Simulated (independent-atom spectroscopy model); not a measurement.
**X-ray reflectivity of CaF₂ / Si**

Calculated: specular X-ray reflectivity by Parratt recursion with Névot-Croce roughness and Henke factors; no beam divergence or background; θ is the grazing angle of incidence, not 2θ. Photon energy 8047.8 eV; layers from the top.

```
layer  density (g/cm³)  thickness (nm)  roughness of its top (nm)
 CaF₂             3.03            4.44                       0.34
   Si             2.33       substrate                       0.99
```

```
θ (°)  log₁₀ R
  0.1    -0.01
 0.15    -0.02
  0.2    -0.05
 0.25    -0.73
  0.3    -1.19
 0.35    -1.50
  0.4    -1.74
 0.45    -1.96
  0.5    -2.16
 0.55    -2.35
  0.6    -2.54
 0.65    -2.72
  0.7    -2.89
 0.75    -3.07
  0.8    -3.23
 0.85    -3.39
  0.9    -3.53
 0.95    -3.65
    1    -3.76
 1.05    -3.85
  1.1    -3.93
 1.15    -4.00
  1.2    -4.07
 1.25    -4.14
  1.3    -4.21
 1.35    -4.28
  1.4    -4.35
 1.45    -4.42
  1.5    -4.50
 1.55    -4.57
  1.6    -4.65
 1.65    -4.73
  1.7    -4.80
 1.75    -4.88
  1.8    -4.95
 1.85    -5.02
  1.9    -5.08
 1.95    -5.15
    2    -5.21
 2.05    -5.27
  2.1    -5.34
 2.15    -5.40
  2.2    -5.46
 2.25    -5.52
  2.3    -5.58
 2.35    -5.64
  2.4    -5.70
 2.45    -5.76
  2.5    -5.82
 2.55    -5.88
```

The reflectivity stays below one half from 0.25° on. Away from its ends the grid shows no minima deeper than 0.02 in log₁₀ R, and log₁₀ R is -5.9 at 2.55°.
